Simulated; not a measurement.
Si3N4 in space group I-43d (No. 220; N on 16c, Si on 12b) at seven volumes, plane-wave PAW LDA, atoms relaxed at each in a fixed cubic cell. One row is withheld.

```csv
V (Å³/atom),P (GPa)
8.568,29.76
8.851,18.63
9.133,8.72
9.416,0.00
9.698,-7.63
9.981,-14.26
10.263,?
```

Task: Fit the shown pressures and predict the withheld one.

Result: Third-order Birch–Murnaghan: P = (3/2)B₀(x^(7/2) − x^(5/2))[1 + (3/4)(B′ − 4)(x − 1)] with x = (V₀/V)^(2/3). Least squares on the six rows gives V₀ = 9.417 Å³/atom, B₀ = 270.7 GPa, B′ = 3.27. At V = 10.263, x = 0.9443 and P = -20.21 GPa. The run itself gave -20.01 GPa.

The workflow started from an entry of the Crystallography Open Database (COD), which files this formula under 4 space groups. It is not the phase usual at ambient conditions (space group No. 176). The LDA relaxation kept the symmetry of its start; its stability against distortions is not shown here.

Potentials: the later of the program's two PAW sets.
